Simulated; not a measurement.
ScPd₃N (anti-perovskite, Pm-3m), a = b = c = 4.1439 Å, α = β = γ = 90.00°.

Relaxed with PBEsol.

Question: Decompose the optical modes at the zone centre into irreducible representations, and say which are infrared and Raman allowed.

Answer: Point group m-3m: Γ_opt = 3T1u + T2u. Infrared: T1u. Raman: none.

Question: Assign frequencies (DFPT, PBEsol in a plane-wave PAW code).

Answer: T2u 48i, T1u 29i, T1u 128, T1u 403 cm⁻¹.

The start of the workflow was typed in or built on a structure type; neither database checked (COD, Materials Project) lists it. Its standing as an ambient phase is unchecked. The PBEsol relaxation kept the symmetry of its start; phonons show weakly imaginary modes. The run is not spin-polarised. As this level gives no gap, phonon frequencies hold no LO–TO term and depend on the k-mesh and smearing (Fermi–Dirac, 0.1 eV here).

Potentials: the earlier of the program's two PAW sets. The files were generated under PBE; for other functionals the program regenerates the frozen cores, and for LDA and PBEsol the local potential too.
